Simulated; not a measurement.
A starting guess for Al:

```
CELL_PARAMETERS angstrom
      0.00000     2.02500     2.02500
      2.02500     0.00000     2.02500
      2.02500     2.02500     0.00000
ATOMIC_POSITIONS crystal
  Al 0.00000 0.00000 0.00000
```

Q: What pressure does DFT-PBEsol with PAW potentials find here?

A: -2.2 GPa.

Q: Cell and atoms are relaxed under the start's symmetry. What changes?

A: The volume shrinks by 2.8 % and the energy changes by -3 meV/atom; space group Fm-3m. Structure at the end of this first relaxation, on a coarse k-mesh:
```
CELL_PARAMETERS angstrom
      0.00000     2.00590     2.00590
      2.00590     0.00000     2.00590
      2.00590     2.00590     0.00000
ATOMIC_POSITIONS crystal
  Al 0.00000 0.00000 0.00000
```

The cell was relaxed with PBEsol under the symmetry of its start.

Potentials: the later of the program's two PAW sets.
